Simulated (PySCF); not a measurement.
# AlF2+ (SMILES [F][Al+][F]): values from several kinds of calculation

```csv
quantity,value,level,conditions
highest occupied level,-17.38 eV,"PBE/def2-TZVPD, PySCF",[1]
highest occupied level,-19.41 eV,"PBE0/def2-TZVPD, PySCF",[1]
mean static polarisability,16.5 bohr³,"PBE/def2-TZVPD, PySCF",[1]
mean static polarisability,14.9 bohr³,"PBE0/def2-TZVPD, PySCF",[1]
orbital gap,6.24 eV,"PBE/def2-TZVPD, PySCF",[1]
orbital gap,9.25 eV,"PBE0/def2-TZVPD, PySCF",[1]
```

[1] gas phase, geometry B3LYP-D3(BJ)/def2-TZVP.

Levels differ between rows, so values are not all on one footing.
